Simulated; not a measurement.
A run. Input:

Input:
```yaml
crystal:
  lattice:
    - [-1.8979590719, 1.8979590719, 4.2202952444]
    - [1.8979590719, -1.8979590719, 4.2202952444]
    - [1.8979590719, 1.8979590719, -4.2202952444]
  atoms:
    - { symbol: Ta, position: [0.0, 0.0, 0.0] }
    - { symbol: Al, position: [0.5, 0.5, 0.0] }
    - { symbol: Al, position: [0.75, 0.25, 0.5] }
    - { symbol: Al, position: [0.25, 0.75, 0.5] }
kpoints:
  mp_grid: { grid: [15, 15, 15] }
  band_path:
    path:
      - [[0.0, 0.0, 0.0], [0.0, 0.0, 0.5], [0.25, 0.25, 0.25], [0.0, 0.5, 0.0], [0.0, 0.0, 0.0], [0.5, 0.5, -0.5], [0.3005624402, 0.6994375598, -0.3005624402]]  # Γ-X-P-N-Γ-M-S
      - [[-0.3005624402, 0.3005624402, 0.3005624402], [0.0, 0.0, 0.0]]  # S_0-Γ
      - [[0.0, 0.0, 0.5], [-0.1011248805, 0.1011248805, 0.5]]  # X-R
      - [[0.5, 0.5, -0.1011248805], [0.5, 0.5, -0.5]]  # G-M
    npoints: 12
basis: { xc_grid: 2 }
hamiltonian:
  xc: lda
  pseudopotentials: { kind: paw }
scf:
  n_extra_bands: 8
  convergence: { dr2_threshold: 0.0000000001 }
  occupations: { method: gaussian, width: 0.1 }
checkpoint: { write: metal.run }
output:
  forces: true
  stress: true
  eigenvalues: true
  cutoff_correction: 700 eV
  dos:
    e_range: [-15.0, 12.0]
    de: 0.05
    nscf_kmesh: { grid: [23, 23, 23] }
    projected: { site_lists: { cell: [Al, Ta] } }
```

Output (shortened):

```
Pseudopotential: Ta, paw, valence charge 13
Pseudopotential: Al, paw, valence charge 3
Functional definition: SPW92
Crystal: 4 atoms, lattice volume = 60.810 Å³
Basis set: ecut = 420 eV, 1203 PW (Γ), exchange–correlation on 72×72×72 points (8 copies of the dense FFT grid, shifted against one another)
Bands: 19, of which v1, the nominal top of the filled ones, is band 11 counted from 1 (10 counted from 0)
Symmetry: 16 space group operations
Space group: I4/mmm (ITA 139), of the structure as read, at distance tolerance 3.9e-5 Å
k-points: 288 of 3375
SCF iter   1: F=—  HF=-11222.575804 eV  |F-HF|=—  |Δ(HF+E_count)|=         —  Δρ=5.86e-3  dr2=3.82e-2  ethr=1.77e-3  ⟨swp⟩=6.3  Hψ=32338  notcnv=0  defer=23
preconditioner: auto → Kerker (q_TF=auto, 2.303 Å⁻¹)
SCF iter   2: F=—  HF=-11222.568691 eV  |F-HF|=—  |Δ(HF+E_count)|=   7.11e-3  Δρ=2.57e-3  dr2=4.47e-3  ethr=1.73e-4  ⟨swp⟩=1.0  Hψ=7777  notcnv=0  defer=47
SCF iter   3: F=—  HF=-11222.567654 eV  |F-HF|=—  |Δ(HF+E_count)|=   1.04e-3  Δρ=8.74e-4  dr2=4.53e-4  ethr=2.03e-5  ⟨swp⟩=1.4  Hψ=5046  notcnv=0  defer=47
SCF iter   4: F=—  HF=-11222.567521 eV  |F-HF|=—  |Δ(HF+E_count)|=   1.32e-4  Δρ=1.29e-4  dr2=1.50e-5  ethr=2.06e-6  ⟨swp⟩=2.2  Hψ=6633  notcnv=0  defer=47
SCF iter   5: F=—  HF=-11222.567516 eV  |F-HF|=—  |Δ(HF+E_count)|=   5.15e-6  Δρ=1.91e-5  dr2=2.77e-7  ethr=6.81e-8  ⟨swp⟩=2.3  Hψ=6496  notcnv=0  defer=47
SCF iter   6: F=—  HF=-11222.567516 eV  |F-HF|=—  |Δ(HF+E_count)|=   6.65e-8  Δρ=2.06e-6  dr2=2.03e-9  ethr=1.26e-9  ⟨swp⟩=2.3  Hψ=7178  notcnv=0  defer=47
SCF iter   7: F=-11222.567516 eV  HF=-11222.567516 eV  |F-HF|=3.27e-11  |Δ(HF+E_count)|=  7.64e-11  Δρ=3.44e-7  dr2=8.20e-11  ethr=1.00e-12  ⟨swp⟩=9.2  Hψ=27634  notcnv=0
SCF 1 converged in 7 iterations: F = -11222.567516 eV  dr2 = 8.20e-11
NSCF: frozen V_eff on 112 k-points
NSCF: frozen V_eff on 936 k-points
SCF converged after 7 iterations
Free energy (F): -11222.567516 eV
Harris-Foulkes:  -11222.567516 eV  (|F-HF|=3.27e-11)
Internal energy: -11222.563880 eV  (E = F + TS)
E sigma→0 (E₀):  -11222.565698 eV
Entropy (-TS):   -0.003636 eV (-0.909 meV/atom)
Estimated correction to a cutoff of 700 eV: -0.002831 eV
Fermi energy:    12.009536 eV
--- Per-component energies (eV) ---
  E_band       = -131.746819
  E_kinetic    = 442.528085
  E_local      = -951.059115  (includes V_loc(G=0)·N_el)
  E_nonlocal   = 54.764564
  E_hartree    = 374.885709
  E_xc         = -337.973395
  E_vxc        = -295.933548  (∫ρ·V_xc dr)
  E_paw        = -9480.225201  (= ΣΔE_a)
  E_vpaw       = -131.818517  (= ΣTr[D̂ρ^β])
  E_aug_tail   = 0.000131  (compensation charges beyond the density's cutoff)
  E_ewald      = -1325.910710
  E_core_change = 0.426052  (= ΣΔE_core)
  E_smearing   = -0.003636  (= −TS)
  E_closure    = 0.000000  (closes the sum)
  Σ components = -11222.567516   (vs F -11222.567516, Δ=0.00e0)
  [band-id]    e_kinetic+e_local+e_nonlocal+2·e_hartree+e_vxc+e_vpaw+e_augmentation_tail = -131.746982   (vs E_band -131.746819, Δ=-1.63e-4)
--- Forces (eV/Å), atoms counted from 1 ---
  atom   1  Ta     0.00000000     0.00000000     0.00000000
  atom   2  Al     0.00000000     0.00000000     0.00000000
  atom   3  Al     0.00000000     0.00000000     0.00000000
  atom   4  Al     0.00000000     0.00000000     0.00000000
  max |Σ_I F_I| component: 4.86e-17 eV/Å
--- Stress (GPa, compression-positive) ---
       -0.000211       0.000000       0.000000
        0.000000      -0.000211       0.000000
        0.000000       0.000000       0.000076
  P = ⅓ Tr σ = -0.0001 GPa (-0.001 kbar)
--- Band table (eV; the first three rows and the last of 288) ---
  k-point 0: bands = ["-55.4703", "-22.1095", "-22.1095", "-21.9294", "0.9277", "7.9167", "9.0149", "9.0480", "9.7321", "9.7321", "12.1686", "13.4189", "13.4189", "13.8637", "14.0694", "16.5525", "17.1159", "17.1159", "18.3416"]
  k-point 1: bands = ["-55.4702", "-22.1121", "-22.1116", "-21.9291", "1.0320", "8.0128", "8.7497", "9.0227", "9.4499", "10.0203", "11.5944", "13.5437", "13.5927", "13.9629", "14.2644", "16.7105", "17.1398", "17.3845", "18.5216"]
  k-point 2: bands = ["-55.4700", "-22.1191", "-22.1176", "-21.9281", "1.3413", "8.2896", "8.3693", "8.8306", "8.9662", "10.4124", "10.5325", "13.7431", "13.8118", "13.8618", "15.1909", "16.6883", "17.2559", "17.8319", "18.0356"]
  k-point 287: bands = ["-55.4702", "-22.1125", "-22.1099", "-21.9356", "3.1249", "3.2830", "8.3721", "10.1068", "10.6243", "11.3109", "11.8794", "11.9703", "12.4439", "15.1088", "17.3396", "17.4668", "17.8027", "17.9180", "18.2352"]
```

Cost: roughly 100 core-seconds on shared cores.

The workflow started from a Materials Project entry (that database holds measured and hypothetical structures alike); the Crystallography Open Database files this formula in space group No. 139, but the cells were not matched. Whether it is the stable phase at ambient conditions was not checked. Symmetry was held in the LDA relaxation; of distortions, only those at the zone centre were tested. The run is not spin-polarised. Spin–orbit coupling is left out wherever it is not named.

Potentials: the later of the program's two PAW sets.

The program is a plane-wave DFT code.
